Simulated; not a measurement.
KMgF$_{3}$:
```xyz
5
Lattice="4.0054 0.0000 0.0000 0.0000 4.0054 0.0000 0.0000 0.0000 4.0054" Properties=species:S:1:pos:R:3 pbc="T T T"
K      2.0027     2.0027     2.0027
Mg     0.0000     0.0000     0.0000
F      2.0027     0.0000     0.0000
F      0.0000     2.0027     0.0000
F      0.0000     0.0000     2.0027
```

Relaxed with HSE06.

Task: Give charges and volumes of the independent atoms from Bader basins, plane-wave PAW HSE06.

Result: 

```csv
atom,Bader charge (e),Bader volume (Å³)
K1,+0.90,17.1
Mg2,+1.79,4.5
F3,-0.90,14.2
```

Space group Pm-3m (cubic perovskite). The cell was relaxed with HSE06 under the symmetry of its start.

Potentials: the later of the program's two PAW sets.
